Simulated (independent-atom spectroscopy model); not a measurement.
X-ray reflectivity of CaF₂ / V / BN / Si

Calculated: specular X-ray reflectivity by Parratt recursion with Névot-Croce roughness and Henke factors; no beam divergence or background; θ is the grazing angle of incidence, not 2θ. Photon energy 8047.8 eV; layers from the top.

```tsv
layer	density (g/cm³)	thickness (nm)	roughness of its top (nm)
CaF₂	3.18	2.87	0.71
V	5.99	20.4	0.45
BN	1.97	1.63	0.47
Si	2.33	substrate	0.54
```

(θ (°), log₁₀ R): (0.090, -0.02), (0.130, -0.02), (0.170, -0.03), (0.210, -0.05), (0.250, -0.07), (0.290, -0.12), (0.330, -0.26), (0.370, -0.83), (0.410, -1.44), (0.450, -1.26), (0.490, -1.78), (0.530, -3.34), (0.570, -2.22), (0.610, -2.16), (0.650, -2.63), (0.690, -3.69), (0.730, -3.11), (0.770, -2.97), (0.810, -3.18), (0.850, -3.33), (0.890, -3.31), (0.930, -3.53), (0.970, -4.02), (1.010, -3.66), (1.050, -3.36), (1.090, -3.44), (1.130, -4.02), (1.170, -4.94), (1.210, -3.76), (1.250, -3.54), (1.290, -3.71), (1.330, -4.47), (1.370, -4.90), (1.410, -3.98), (1.450, -3.82), (1.490, -4.05), (1.530, -4.89), (1.570, -5.10), (1.610, -4.31), (1.650, -4.19), (1.690, -4.44), (1.730, -5.28), (1.770, -5.59), (1.810, -4.75), (1.850, -4.62), (1.890, -4.84), (1.930, -5.53), (1.970, -6.36), (2.010, -5.32), (2.050, -5.11), (2.090, -5.22), (2.130, -5.66), (2.170, -6.57), (2.210, -6.05), (2.250, -5.64), (2.290, -5.58), (2.330, -5.77), (2.370, -6.32), (2.410, -7.05), (2.450, -6.23)

The reflectivity stays below one half from 0.37° on. Away from its ends the grid shows 11 minima deeper than 0.02 in log₁₀ R, and log₁₀ R is -6.2 at 2.45°.
